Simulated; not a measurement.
A starting guess for CdInNO:

```yaml
crystal:
  lattice:
    - [3.58450, 0.00000, 0.00000]
    - [-1.79225, 3.10427, 0.00000]
    - [0.00000, 0.00000, 5.82810]
  atoms:
    - { symbol: In, position: [0.33333, 0.66667, 0.50716] }
    - { symbol: Cd, position: [0.66667, 0.33333, 0.99731] }
    - { symbol: O, position: [0.33333, 0.66667, 0.10860] }
    - { symbol: N, position: [0.66667, 0.33333, 0.63692] }
```

### Question
What pressure and largest force component does plane-wave PAW r²SCAN find here?

### Answer
-1.1 GPa and 2.50 eV/Å.

### Question
Cell and atoms are relaxed under the start's symmetry. What changes?

### Answer
The volume shrinks by 1.9 % and the energy changes by -98 meV/atom; space group P3m1. Structure at the end of this first relaxation, on a coarse k-mesh:
```yaml
crystal:
  lattice:
    - [3.56985, 0.00000, 0.00000]
    - [-1.78493, 3.09158, 0.00000]
    - [0.00000, 0.00000, 5.76684]
  atoms:
    - { symbol: In, position: [0.33333, 0.66667, 0.50749] }
    - { symbol: Cd, position: [0.66667, 0.33333, 0.99433] }
    - { symbol: O, position: [0.33333, 0.66667, 0.13920] }
    - { symbol: N, position: [0.66667, 0.33333, 0.60897] }
```

The start of the workflow was typed in or built on a structure type; neither database checked (COD, Materials Project) lists it. Whether it is the stable phase at ambient conditions was not checked. Symmetry was held in the r²SCAN relaxation; whether a distortion lowers the energy is not shown.

Potentials: the earlier of the program's two PAW sets. The files were generated under PBE; for other functionals the program regenerates the frozen cores, and for LDA and PBEsol the local potential too.
